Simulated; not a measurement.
TiPbO3:
```yaml
crystal:
  lattice:
    - [3.85877, 0.00000, 0.00000]
    - [0.00000, 3.85877, 0.00000]
    - [0.00000, 0.00000, 4.26962]
  atoms:
    - { symbol: Ti, position: [0.50000, 0.50000, 0.58316] }
    - { symbol: Pb, position: [0.00000, 0.00000, 0.12350] }
    - { symbol: O, position: [0.00000, 0.50000, 0.49396] }
    - { symbol: O, position: [0.50000, 0.00000, 0.49396] }
    - { symbol: O, position: [0.50000, 0.50000, 0.99563] }
```

Tensor components refer to the Cartesian frame of this cell.

### Question
Give the high-frequency dielectric tensor and the Born effective charge tensors of the independent atoms from DFPT, DFT-PBEsol with PAW potentials.

### Answer

ε∞:
```
7.16  0.00  0.00
0.00  7.16  0.00
0.00  0.00  6.61
```
Z* of atom 1 (Ti), rows: field, columns: displacement, in e:
```
5.98  0.00  0.00
0.00  5.98  0.00
0.00  0.00  5.07
```
Z* of atom 2 (Pb), rows: field, columns: displacement, in e:
```
3.72  0.00  0.00
0.00  3.72  0.00
0.00  0.00  3.40
```
Z* of atom 3 (O), rows: field, columns: displacement, in e:
```
-5.01   0.00   0.00
 0.00  -2.63   0.00
 0.00   0.00  -2.09
```
Z* of atom 5 (O), rows: field, columns: displacement, in e:
```
-2.06   0.00   0.00
 0.00  -2.06   0.00
 0.00   0.00  -4.28
```

Space group P4mm. The cell was relaxed with PBEsol under the symmetry of its start. The run is not spin-polarised. Scalar-relativistic: spin–orbit coupling is off unless named, which matters more the heavier the elements.

Potentials: the earlier of the program's two PAW sets. The files were generated under PBE; for other functionals the program regenerates the frozen cores, and for LDA and PBEsol the local potential too.
